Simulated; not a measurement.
# Computed properties of LiCrO2

LiCrO2:
```yaml
crystal:
  lattice:
    - [4.87253, 1.45169, 0.00000]
    - [-4.87253, 1.45169, 0.00000]
    - [-0.79218, 0.00000, 4.78362]
  atoms:
    - { symbol: Li, position: [0.75000, 0.25000, 0.75000] }
    - { symbol: Cr, position: [0.00000, 0.00000, 0.50000] }
    - { symbol: O, position: [0.38534, 0.61466, 0.62279] }
    - { symbol: O, position: [0.61466, 0.38534, 0.37721] }
    - { symbol: Li, position: [0.25000, 0.75000, 0.25000] }
    - { symbol: Cr, position: [0.50000, 0.50000, 0.00000] }
    - { symbol: O, position: [0.88534, 0.11466, 0.12279] }
    - { symbol: O, position: [0.11466, 0.88534, 0.87721] }
```
The run is spin-polarised; directions of the spins, atom by atom: 0 ↑ 0 0 0 ↓ 0 0.

Space group C2/m (No. 12); conventional cell a = 4.849 Å, b = 2.903 Å, c = 5.075 Å, α = γ = 90.00°, β = 108.71°.

Method: DFT-PBEsol with PAW potentials. Structure relaxed to zero pressure with the same functional. Other levels are named where they apply.

Cell and energy:

```
Item                                                          Result
-----------------------------------------------------  -------------
Volume per atom                                              8.46 Å³
Density                                                   4.46 g/cm³
Formation energy from the elements (no fitted shifts)  -2.07 eV/atom
```

Electronic structure:

```
Item                                                                                                            Value
-----------------------  --------------------------------------------------------------------------------------------
Band gap                                                                        1.29 eV (smallest direct gap 1.29 eV)
Valence-band maximum                           at M2 (k = 0.500, 0.500, 0.500 in fractions of the reciprocal vectors)
Conduction-band minimum  off the standard path, at k = (0.469, -0.469, -0.453) in fractions of the reciprocal vectors
Electron effective mass                                                           0.68, 4.8, 19 mₑ (principal values)
```

Magnetism:

```
Item                        Value
--------------  -----------------
Magnetic order  antiferromagnetic
Net moment       0.00 μB per atom
```

Mechanics:

```
Property                               Result
----------------------------------  ---------
Bulk modulus (Birch–Murnaghan fit)  1320 kbar
Pressure derivative B′                    4.3
```

Charges:

```
Quantity                              Result
-------------  -----------------------------
Bader charges  Li +0.89, Cr +1.66, O -1.28 e
```

The first step of the workflow began from a Materials Project structure, measured or hypothetical; the Crystallography Open Database files this formula in space group No. 166, but the cells were not matched. Its standing as an ambient phase is unchecked. The cell lies within 0.15 Å of space group R-3m, so the lower symmetry may be a remainder of the relaxation or due to the spin order. Symmetry was held in the PBEsol relaxation, as lowered by the spin order; its stability against distortions is not shown here. Magnetic state: antiferromagnetic, chosen from 4 collinear starts compared on coarse meshes (ties went to the first, and starts can fall back to one state), not a proven ground state. No Hubbard U is applied. Point labels and valley counts follow the cell and symmetry of the run, lower than the named group. The references are the lowest solids computed at this level, not always the standard phases (solids in place of the gases).

Potentials: the later of the program's two PAW sets.
